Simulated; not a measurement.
Is this Sn3PbSe4 stable against decomposition?

These are results of DFT PBE, scalar-relativistic, plane waves, PAW, not measurements. Settings: cutoff 420 eV, Γ-centred meshes spaced at most about 0.3 Å⁻¹, and about 0.25 Å⁻¹ or finer for metals (2π included), Gaussian smearing. No spin polarisation.

Formation energies are uncorrected and refer to the elements' standard structures at the same level. The references include grey tin.

These are static total energies at zero pressure. The k mesh leaves some 4 meV/atom of noise in the energy of each metallic cell. Weakly bound directions are ill-defined at this level, which has no dispersion term (SnSe Pnma). Spin–orbit coupling, which can matter for Pb, is left out. The reference form of Se is held partly by dispersion forces, which this level lacks.

The competitors are the elements and 5 reference phases of this chemical system (from databases or known types: PbSe, Sn3Pb, SnPb3, SnSe, SnSe2), relaxed at the same level; other known phases may be missing.

The candidate was reached from: Sn and Pb ordered on rock salt sites.

```xyz
8
Lattice="6.1037 0.0000 0.0000 0.0000 6.1037 0.0000 0.0000 0.0000 6.1037" Properties=species:S:1:pos:R:3 pbc="T T T"
Sn    3.0518    0.0000    0.0000
Sn    0.0000    0.0000    3.0518
Sn    0.0000    3.0518    0.0000
Pb    3.0518    3.0518    3.0518
Se    0.0000    3.0518    3.0518
Se    3.0518    3.0518    0.0000
Se    0.0000    0.0000    0.0000
Se    3.0518    0.0000    3.0518
```

Question: Where does it stand against these competitors?

Answer: Too close to call. Its formation energy is -0.462 eV/atom. The lowest competing mixture at this composition is this:

```tsv
phase	space group	source	share of atoms	ΔE_f (eV/atom)
PbSe	Fm-3m (No. 225)	Materials Project	0.2500	-0.565
SnSe	Pnma (No. 62)	Materials Project	0.7500	-0.438
```

The candidate matches no cell in the subsets of the Crystallography Open Database and the Materials Project at hand.
